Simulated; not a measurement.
Data:

KTaO3:
Space group Pm-3m (No. 221); a = 4.024 Å, b = 4.024 Å, c = 4.024 Å, α = 90.00°, β = 90.00°, γ = 90.00°

| atom | site | symmetry | x | y | z |
|---|---|---|---|---|---|
| K | 1b | m-3m | 0.5000 | 0.5000 | 0.5000 |
| Ta | 1a | m-3m | 0.0000 | 0.0000 | 0.0000 |
| O | 3d | 4/mm.m | 0.0000 | 0.0000 | 0.5000 |

This is the PBE-relaxed structure.

### Question
All from PBE (plane waves, PAW), unless another level is named. Give the Born charges (a third of the trace).

### Answer
K +1.15, Ta +8.74, O -3.30 e.

Symmetry was held in the PBE relaxation. At this level the phase is dynamically unstable (imaginary phonons). The run is not spin-polarised. Spin–orbit coupling is left out wherever it is not named.

Potentials: the later of the program's two PAW sets.
